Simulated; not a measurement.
The cell whose phonons are given is a generated cell of BiB: the first start was made by placing the elements on the sites of a structure type, and the end was not matched to a known phase here, so it may be hypothetical.

Phonons of a relaxed structure of BiB by density-functional perturbation theory (low response-accuracy setting, no LO–TO term) at Γ and zone-boundary points with q components 0 or ½ of the primitive reciprocal vectors. These are r2SCAN (plane waves to 500 eV, PAW, scalar-relativistic) values and carry that method's errors. Γ-centred k-mesh 12×12×12, Fermi–Dirac smearing 0.05 eV. The values are rounded to 5 cm⁻¹; in metals and narrow-gap cells they move by 10 % and more with mesh and smearing.

```xyz
2
Lattice="0.0000 2.6278 2.6278 2.6278 0.0000 2.6278 2.6278 2.6278 0.0000" Properties=species:S:1:pos:R:3 pbc="T T T"
B      0.0000     0.0000     0.0000
Bi     2.6278     2.6278     2.6278
```

Space group Fm-3m (No. 225), rock salt type.

Is this structure dynamically stable at those wavevectors?

No instability shows at these points (nothing beyond 15i cm⁻¹, the threshold used here). Other wavevectors were not sampled, so this does not prove stability.

Give the phonon wavenumbers.


```json
[
 {"q": "Γ", "wavenumbers (cm⁻¹; i marks imaginary)": "0 (×3), 215 (×3)"},
 {"q": "L (½, 0, 0)", "wavenumbers (cm⁻¹; i marks imaginary)": "50 (×2), 110, 260 (×2), 360"},
 {"q": "X (½, ½, 0)", "wavenumbers (cm⁻¹; i marks imaginary)": "70 (×2), 110, 250 (×2), 280"}
]
```

No spin polarisation in the result.
